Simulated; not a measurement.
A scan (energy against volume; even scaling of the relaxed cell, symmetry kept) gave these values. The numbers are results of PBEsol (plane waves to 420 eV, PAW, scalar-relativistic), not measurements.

- Bulk modulus at fixed cell shape B₀ (third-order Birch-Murnaghan fit) = 117 GPa
- Pressure derivative B₀′ (fit) = 4.6
- Equilibrium volume of the fit = 20.48 Å³/atom

Of these crystals, all scanned alike, which one is it?
A) YTe (space group P-6m2)
B) CrCuO₂ (delafossite type, space group R-3m)
C) Ru (hcp, Mg type)
D) ZrHg (space group P4/mmm)

D, ZrHg (space group P4/mmm). The others have, for the bulk modulus at fixed cell shape: YTe 67.3 GPa, Ru 346 GPa, CrCuO2 190 GPa

All were relaxed with their symmetry unable to fall. CrCuO2 is run spin-polarised and with no Hubbard U. Relaxed CrCuO2 ends ferromagnetic. Ru is run without spin polarisation. Spin-orbit coupling is left out. This structure of YTe comes from the Materials Project and wasn't matched to a measured cell, so whether it has been observed is unchecked; the measured ambient cells at hand have space group No. 225. YTe is run without spin polarisation. ZrHg is run without spin polarisation. The magnetic order is the one the run started from; other orders were not tried. (This holds for the magnetic or f-shell members.) With the shape held, the modulus is that of even scaling; a crystal free to change shape is softer.

(A scan under strain: stresses follow from slopes of the energy per volume, elastic moduli from its curvatures.)
